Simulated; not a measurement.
The relaxed structure here is a generated cell of GaSb: the first start was made by placing the elements on the sites of a structure type, and the end was not matched to a known phase here, so it may be hypothetical. Known forms of GaSb include space group No. 216.

The end point of a relaxation of GaSb. Space group P6₃/mmc (No. 194), NiAs type. Method: PBEsol (plane waves to 420 eV, PAW, scalar-relativistic).

```cif
data_Ga2Sb2
_chemical_formula_sum 'Ga2 Sb2'
_space_group_name_H-M_alt 'P63/mmc'
_space_group_IT_number 194
_space_group_name_Hall '-P 6c 2c'
_cell_length_a 4.05689
_cell_length_b 4.05689
_cell_length_c 6.74139
_cell_angle_alpha 90.000
_cell_angle_beta 90.000
_cell_angle_gamma 120.000
loop_
_atom_site_label
_atom_site_type_symbol
_atom_site_symmetry_multiplicity
_atom_site_Wyckoff_symbol
_atom_site_fract_x
_atom_site_fract_y
_atom_site_fract_z
_atom_site_occupancy
Ga1 Ga 2 d 0.66667 0.33333 0.25000 1
Sb1 Sb 2 a 0.00000 0.00000 0.00000 1
```

For GaSb, the volume per atom is 24.02 Å³. The density is 6.62 g/cm³ and the band gap is no gap (metallic). The density of states at the Fermi level is about 0.50 states/eV/atom (0.05 eV Fermi–Dirac broadening, 13×13×7 k-mesh) and the shortest distances is Ga–Sb 2.89 Å; Sb–Sb 3.37 Å. The k-mesh is 13×13×7.

Band energies at high-symmetry points (eV from the Fermi level; labels of this space group; no spin-orbit coupling), from −5 eV up to 2.4 eV:

```tsv
point	energies
Γ	-0.79 -0.65 -0.65 0.46 1.56 1.56 2.12 2.16 2.16
M	-4.96 -4.58 -3.92 -2.49 0.39 1.09 2.02 2.20 2.41
K	-4.58 -2.90 -2.90 -1.96 -1.96
A	-4.46 -4.46 0.08 0.08 0.08 0.08 1.15 1.15
L	-1.95 -1.95 -1.59 -1.59 -0.90 -0.90
H	-4.32 -4.32 -1.44 -1.44 1.53 1.53 1.57 1.57
```

No spin polarisation in the result.

The run could not lose the symmetry of its start: the end is stationary, and may be a saddle point rather than a minimum.
